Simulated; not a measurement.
Sb2S3 in space group Pnma (No. 62; Pearson symbol oP20) at seven volumes, LDA in a plane-wave PAW code, shape and atoms relaxed at each. One row is withheld.

```tsv
V (Å³/atom)	P (GPa)	gap on the k-mesh (eV)
20.665	4.72	0.70
21.346	2.75	0.83
22.028	1.20	0.96
22.709	0.00	1.09
23.390	?	?
24.072	-1.55	1.19
24.753	-1.99	1.21
```

Question: Fit the shown pressures and predict the withheld one.

Answer: P = (3/2)B₀(x^(7/2) − x^(5/2))[1 + (3/4)(B′ − 4)(x − 1)] with x = (V₀/V)^(2/3). Least squares on the six rows gives V₀ = 22.717 Å³/atom, B₀ = 34.0 GPa, B′ = 8.42. At V = 23.390, x = 0.9807 and P = -0.88 GPa. The run itself gave -0.90 GPa.

Question: Do the same for the gap.

Answer: A parabola in y = ln(V/V₀) gives E_g = 1.07 + (2.8)y + (-13)y² eV; at y = 0.0292 that is 1.14 eV. The run gave 1.16 eV.

The cell was relaxed with LDA under the symmetry of its start; of distortions, only those at the zone centre were tested. A crystal of weakly bound chains computed without a dispersion correction: the cell and the soft elastic constants depend strongly on that. Scalar-relativistic: spin–orbit coupling is off unless named, which matters more the heavier the elements.

Potentials: the later of the program's two PAW sets.
